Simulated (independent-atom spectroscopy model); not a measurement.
# Angle-resolved photoemission from 2.8 nm B₄C on InP

Model calculation of the angle-resolved photoelectron peak ratio of a uniform film on a substrate, with effective attenuation lengths from TPP-2M inelastic mean free paths (nominal band gaps) corrected for elastic scattering by the single-scattering albedo, Dirac-Hartree-Slater cross sections, magic-angle geometry in the dipole approximation. Angles are from the surface normal. Film B₄C (2.41 g/cm³) on InP (4.81 g/cm³), photon energy 9251.7 eV, peaks B 1s (film) and In 2p3/2 (substrate).

Attenuation lengths: 15.3 nm for the film peak in the film, 10.0 nm for the substrate peak in the film and 8.48 nm in the substrate.

The ratio is R = R∞·[1 − exp(−d/(L_f cos θ))]/exp(−d/(L_s cos θ)), with L_f and L_s the first two lengths and R∞ = 0.01928 the ratio of the bulk signals, which holds the third.

| emission angle (°) | film/substrate ratio |
| --- | --- |
| 0 | 0.00425 |
| 10 | 0.00433 |
| 20 | 0.00458 |
| 30 | 0.00506 |
| 40 | 0.00588 |
| 45 | 0.00651 |
| 50 | 0.00736 |
| 55 | 0.00855 |
